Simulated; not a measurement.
TePt (Pmma), relaxed and computed with several functionals (plane waves, PAW).

| functional | a (Å) | c (Å) | V (Å³/atom) | ΔH_f (eV/atom) |
|---|---|---|---|---|
| PBE | 3.610 | 7.853 | 25.07 | -0.07 |
| r²SCAN | 3.587 | 7.803 | 24.65 | -0.08 |
| PBEsol | 3.601 | 7.234 | 22.75 | -0.05 |

Typed or built starts, not in the databases checked: TePt, Pmma (Pt on 2e, Te on 2f). All cells were relaxed under the symmetry of their starts (and spin orders); stability against distortions was not tested throughout. Named crystals with no word on spin ran without spin polarisation. Scalar-relativistic: spin–orbit coupling is off unless named, which matters more the heavier the elements.

Potentials: the earlier of the program's two PAW sets. The files were generated under PBE; for other functionals the program regenerates the frozen cores, and for LDA and PBEsol the local potential too.

The program is a plane-wave DFT code.

Formation energies count from the lowest solids of the elements computed at the same level, not from gases.
